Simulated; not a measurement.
In-113 nuclear quadrupole resonance in InSe

Cell: a computed structure from the Materials Project (it need not be an observed phase) whose atoms were relaxed with PBE, the cell held.

Space group P6_3/mmc (No. 194); a = 4.0417, c = 17.4284 Å, γ = 120.00°.

```csv
site,Wyckoff,site symmetry,x,y,z
In,4f,3m.,0.3333,0.6667,0.3306
Se,4f,3m.,0.3333,0.6667,0.5953
```

One atom of each set is listed.

All values are calculated (DFT, r2SCAN, plane waves and PAW, scalar-relativistic, 500 eV cutoff, Γ-centred 9×9×2 k-points, Fermi–Dirac smearing 0.05 eV), not measured.

In-113: I = 9/2, Q = 761.0 mb (year-2017 value). Static lattice, zero field.

Q: The simulated lines lie at 8.97, 17.9, 26.9, 35.9 MHz. What are |C_Q|, η and |V_zz| at In?

A: For I = 9/2 and η = 0 the lines are |C_Q|/24 times 1, 2, 3 and 4; η shifts the lowest up most. Here |C_Q| = 215 MHz, η = 0.00 and |V_zz| = 11.70 × 10²¹ V/m². The calculation gives V_zz negative; the lines don't show the sign. The site has 3 Se at 2.67 Å; also 1 In at 2.81 Å.

An axis of threefold or higher order runs through In, so V_zz lies along it and η is zero.

Without spin–orbit coupling (the program notes it for In) the gradients can shift by some per cent, and by up to a factor of two, as the program warns.

Time and hardware: the run behind this (8 atoms in its input) took 59 s (wall time) on one thread of Arm Neoverse V2, with a peak memory of 1.1 GiB. Launch command: `dft run input.yaml --threads 1 --pin off --max-ram 3072MiB --backend cpu --events-out ev --progress --plain --runs-dir out`. The host was shared, so the time is rough. The program was a development build.
